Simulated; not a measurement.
Computed with an electronic-structure code (plane waves, PAW, 600 eV cutoff): r²SCAN, scalar-relativistic, no spin polarisation, Γ-centred 10×10×10 mesh, 0.05 eV Gaussian smearing; PAW files: the program's generated set soft_2.

A crystal of composition XSe, relaxed at this level of theory, gives this pattern between 10° and 80°.

Cu Kα1 powder pattern (kinematic, no thermal factors).
```
2θ (°)  relative intensity
 24.39                  40
 28.24                 100
 40.37                  78
 47.73                  22
 49.99                  28
 58.41                  14
 64.24                  10
 66.12                  38
 73.39                  28
 78.67                   8
```

Question: Which lattice and cell does the pattern come from?

Answer: Cubic, space group Fm-3m (No. 225), a = 6.315 Å, b = 6.315 Å, c = 6.315 Å, α = 90.00°, β = 90.00°, γ = 90.00°. The line positions fix the lattice at most, not the space group, and lines under 1 % of the strongest aren't listed; this is the group of the computed cell.

The calculation on XSe, where X is one element, gave:

| Item | Value |
| --- | --- |
| Band gap | zero (metallic) |
| Density of states at the Fermi level | 0.63 states/(eV·atom) |
| Bader charges | X 1.67; Se -1.67 e |
| f electrons (orthogonalised atomic orbitals) | X 0.46 |
| Formation energy from the elements (0 K, uncorrected) | -2.14 eV/atom |
| Bulk modulus (Birch–Murnaghan) | 68 GPa |
| Pressure derivative B0′ | 4.4 |

Sites: X on 4b, Se on 4a.

Question: Which element is X?
A. Ac
B. Fr
C. Ra
D. Pa

Answer: A. X is Ac, so the compound is AcSe.

The start was a prototype's sites filled with these elements, not a measured cell.

These numbers lack spin–orbit coupling. The cell is a metal with an odd number of electrons, and spin polarisation wasn't tried.

Timing: 6 of the runs behind this (r2SCAN single point; inputs of 2 atoms) took 15 to 54 s of wall time each (median 16 s), on 2 threads of Arm Neoverse N1. Launch command: `dft run input.yaml --threads 2 --pin off --max-ram 3072MiB --backend cpu --events-out ev --progress --plain --runs-dir out`. The hosts were shared, so the times are rough. The program was a development build.
